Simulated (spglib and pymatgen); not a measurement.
SrTiO3 structure problem

An unreduced description of a crystal follows.

```cif
data_O6Sr2Ti2
_chemical_formula_sum 'O6 Sr2 Ti2'
_space_group_name_H-M_alt 'P 1'
_space_group_IT_number 1
_cell_length_a 9.59397
_cell_length_b 7.84526
_cell_length_c 9.57222
_cell_angle_alpha 65.808
_cell_angle_beta 146.430
_cell_angle_gamma 144.858
loop_
_space_group_symop_operation_xyz
  'x, y, z'
loop_
_atom_site_label
_atom_site_type_symbol
_atom_site_fract_x
_atom_site_fract_y
_atom_site_fract_z
_atom_site_occupancy
O1 O 0.69423 0.86814 0.15467 1
O2 O 0.73615 0.38910 0.69659 1
O3 O 0.65231 0.84718 0.61275 1
O4 O 0.69423 0.36814 0.15467 1
O5 O 0.11039 0.80526 0.61275 1
O6 O 0.27807 0.43102 0.69659 1
Sr1 Sr 0.19423 0.86814 0.15467 1
Sr2 Sr 0.19423 0.36814 0.15467 1
Ti1 Ti 0.69423 0.61814 0.15467 1
Ti2 Ti 0.69423 0.11814 0.15467 1
```

What is the symmetry of this crystal? Give space group, standard cell and sites.

Tetragonal, point group 4/mmm, Pearson symbol tI20; the primitive cell holds 10 atoms. Sites, in one of the equivalent choices of origin:

Space group I4/mcm (No. 140); a = 5.5223 Å, b = 5.5223 Å, c = 7.8453 Å, α = 90.00°, β = 90.00°, γ = 90.00°

```csv
atom,site,symmetry,x,y,z
Sr,4b,-42m,0.0000,0.5000,0.2500
Ti,4c,4/m..,0.0000,0.0000,0.0000
O,8h,m.2m,0.2290,0.2710,0.0000
O,4a,422,0.0000,0.0000,0.2500
```

Structure: Materials Project mp-4651, relaxed with DFT. Analysis: spglib and pymatgen, 0.01 Å.
